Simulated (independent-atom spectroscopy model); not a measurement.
**V₂NiS₄: microprobe k-ratios**

Material: V₂NiS₄, density 4.654 g/cm³ (from a DFT-relaxed cell). k-ratios are calculated against notional pure-element standards by Monte Carlo with 8000 tracks; absorption is included, secondary fluorescence is not, and H to Be give no line.

Input settings:

```yaml
task: "epma"
elements: ["V", "Ni", "S"]
counts: [2, 1, 4]
density: 4.654   # g/cm^3
beam_energy: 25.0   # keV
take_off_angle: 52.5   # deg
```

Beam 25 keV at normal incidence, take-off angle 52.5°.

```
 line  mass share (%)  k-ratio  k / mass fraction  escaping fraction  mean depth (nm)
 V Kα            35.3    0.311               0.88               0.90              830
Ni Kα            20.3    0.190               0.94               0.93              750
 S Kα            44.4    0.386               0.87               0.72              910
```

Run: 0.96 s of CPU time on 1 thread of Intel(R) Xeon(R) Processor @ 2.60GHz (shared host), peak memory 0.87 GiB. The time includes the standards where they had not yet been cached.
